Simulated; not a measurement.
ScSi:
```cif
data_Sc4Si4
_chemical_formula_sum 'Sc4 Si4'
_space_group_name_H-M_alt 'Cmcm'
_space_group_IT_number 63
_space_group_name_Hall '-C 2c 2'
_cell_length_a 3.99665
_cell_length_b 9.91053
_cell_length_c 3.66591
_cell_angle_alpha 90.000
_cell_angle_beta 90.000
_cell_angle_gamma 90.000
loop_
_atom_site_label
_atom_site_type_symbol
_atom_site_symmetry_multiplicity
_atom_site_Wyckoff_symbol
_atom_site_fract_x
_atom_site_fract_y
_atom_site_fract_z
_atom_site_occupancy
Sc1 Sc 4 c 0.00000 0.13915 0.75000 1
Si1 Si 4 c 0.00000 0.58140 0.25000 1
```
(The calculation used a cell of 4 atoms; values per cell refer to that cell.)

Relaxed with DFT-PBE with PAW potentials. Indices refer to the conventional cell of Cmcm, a = 3.997 Å, b = 9.911 Å, c = 3.666 Å, α = 90.00°, β = 90.00°, γ = 90.00°.

### Question
Simulate the powder diffraction pattern (Ag Kα, λ = 0.560885 Å; lines above 1 %) up to 2θ = 30°.

### Answer
Simulated powder pattern, Ag Kα, λ = 0.560885 Å (kinematic, ideal powder, no thermal factors, no anomalous dispersion; the 30 strongest lines at most, above 1 %, up to 2θ = 30°):

| 2θ (°) | d (Å) | I/Imax (%) | hkl |
|---|---|---|---|
| 6.49 | 4.955 | 3.1 | (020) |
| 10.92 | 2.947 | 11 | (021) |
| 12.35 | 2.606 | 100 | (111) |
| 12.65 | 2.546 | 32 | (130) |
| 13.00 | 2.478 | 28 | (040) |
| 15.41 | 2.091 | 59 | (131) |
| 15.70 | 2.053 | 18 | (041) |
| 16.13 | 1.998 | 27 | (200) |
| 17.60 | 1.833 | 21 | (002) |
| 19.52 | 1.654 | 3.8 | (221) |
| 20.21 | 1.598 | 6.4 | (151) |
| 20.77 | 1.555 | 14 | (240) |
| 21.46 | 1.506 | 6.6 | (061) |
| 21.73 | 1.488 | 12 | (132) |
| 21.94 | 1.474 | 11 | (042) |
| 22.59 | 1.432 | 12 | (241) |
| 23.97 | 1.351 | 16 | (202) |
| 24.26 | 1.335 | 14 | (170) |
| 25.85 | 1.254 | 1.8 | (171) |
| 26.09 | 1.242 | 10.0 | (311) |
| 26.24 | 1.236 | 3.2 | (330) |
| 26.97 | 1.203 | 6.0 | (261) |
| 27.36 | 1.186 | 11 | (242) |
| 27.65 | 1.174 | 5.0 | (081) |
| 27.72 | 1.171 | 9.5 | (331) |
| 27.97 | 1.161 | 7.8 | (113) |
| 29.50 | 1.102 | 7.6 | (133) |
| 29.65 | 1.096 | 2.5 | (043) |

The first step of the workflow began from a Materials Project structure, measured or hypothetical; the Crystallography Open Database copy checked does not list it. Whether it is the stable phase at ambient conditions was not checked. Symmetry was held in the PBE relaxation; its stability against distortions is not shown here. No spin polarisation was allowed.

Potentials: the later of the program's two PAW sets.
